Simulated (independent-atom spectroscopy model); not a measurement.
Calculated thin-foil intensities (RBEB ionisation, xraylib yields and rates) for an ideal detector. Only a fixed set of main lines is modelled (Kα, Kβ; from Sc Lℓ, Lη, Lα, Lβ1-4,6,15, Lγ1-3; from Gd Mα and Mβ, which are rough), and Siegbahn partners within 80 eV are merged at their weighted mean. Lines under 0.5 % are left out. Conditions: 200 keV beam, spectrum up to 20 keV.

Problem. Every element of the compound shows at least one peak. Which elements are present, and in what ratio?

```
energy (keV)  relative intensity
       1.291                68.9
       1.328                26.1
       2.050                65.1
       2.127                30.3
       3.188                0.83
       3.604                22.0
       3.844                 9.6
       3.915                 3.7
       4.101                 2.8
       4.349                 1.2
       4.600                0.75
       5.743                 4.2
       6.491               100.0
       6.534                 1.2
       7.204                 8.4
       7.248                44.0
       7.370                11.8
       7.374                0.99
       7.636                16.9
       8.266                 2.1
       8.426                 7.7
       8.737                 4.9
       9.362                 4.3
       9.443                37.6
      10.840                0.51
      10.854                 2.0
      11.071                15.4
      11.235                 2.3
      11.248                 7.7
      12.942                 3.0
      13.361                0.63
```

In this model the signal per atom, relative to the largest, is 0.615 for the peak at 6.491, 1.00 for the peak at 2.050, 0.677 for the peak at 3.604.

Solution. Dy₅SbPt₂. Assignments: 1.291 Dy Mα1,2, 1.328 Dy Mβ, 2.050 Pt Mα1,2, 2.127 Pt Mβ, 3.188 Sb Lℓ, 3.604 Sb Lα1,2, 3.844 Sb Lβ1, 3.915 Sb Lβ3,4, 4.101 Sb Lβ2,15, 4.349 Sb Lγ1, 4.600 Sb Lγ2,3, 5.743 Dy Lℓ, 6.491 Dy Lα1,2, 6.534 Dy Lη, 7.204 Dy Lβ4, 7.248 Dy Lβ1, 7.370 Dy Lβ3, 7.374 Dy Lβ6, 7.636 Dy Lβ2,15, 8.266 Pt Lℓ, 8.426 Dy Lγ1, 8.737 Dy Lγ2,3, 9.362 Pt Lα2, 9.443 Pt Lα1, 10.840 Pt Lβ6, 10.854 Pt Lβ4, 11.071 Pt Lβ1, 11.235 Pt Lβ3, 11.248 Pt Lβ2,15, 12.942 Pt Lγ1, 13.361 Pt Lγ3. Intensity over signal per atom gives Dy 100.0/0.615 ≈ 160, Pt 65.1/1.00 ≈ 65, Sb 22.0/0.677 ≈ 33, in the ratio 5 : 2 : 1.
